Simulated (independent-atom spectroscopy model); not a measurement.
Model calculation of the specular X-ray reflectivity by Parratt recursion with Névot-Croce roughness and Henke factors; no beam divergence or background; θ is the grazing angle of incidence, not 2θ. Photon energy 8047.8 eV (λ = 1.5406 Å).

Q: A film of WO₃ lies on SrTiO₃ (density 5.12 g/cm³, roughness 0.7 nm). What thickness, density and surface roughness give this curve?

(θ (°), log₁₀ R): (0.090, -0.02), (0.130, -0.02), (0.170, -0.03), (0.210, -0.04), (0.250, -0.06), (0.290, -0.10), (0.330, -0.23), (0.370, -0.89), (0.410, -1.09), (0.450, -1.51), (0.490, -1.71), (0.530, -1.80), (0.570, -2.14), (0.610, -2.30), (0.650, -2.30), (0.690, -2.54), (0.730, -2.81), (0.770, -2.78), (0.810, -2.87), (0.850, -3.16), (0.890, -3.28), (0.930, -3.24), (0.970, -3.39), (1.010, -3.68), (1.050, -3.71), (1.090, -3.68), (1.130, -3.88), (1.170, -4.14), (1.210, -4.12), (1.250, -4.12), (1.290, -4.35), (1.330, -4.59), (1.370, -4.53), (1.410, -4.55), (1.450, -4.81), (1.490, -5.03), (1.530, -4.94), (1.570, -4.99), (1.610, -5.28), (1.650, -5.47), (1.690, -5.37), (1.730, -5.44), (1.770, -5.75), (1.810, -5.92), (1.850, -5.80), (1.890, -5.90), (1.930, -6.24), (1.970, -6.37), (2.010, -6.26), (2.050, -6.37)

A: The curve was made with thickness 27.6 nm, density 6.71 g/cm³ and roughness 0.77 nm. In a fit the fringe spacing fixes the thickness, the fringe contrast, and the critical angle where the film's is the higher one, the density, and the decay at high angle the roughness. Three successive clear minima on this grid, from 1.65° to 1.97°, give λ/(2Δsin θ) ≈ 28 nm without a refraction correction.
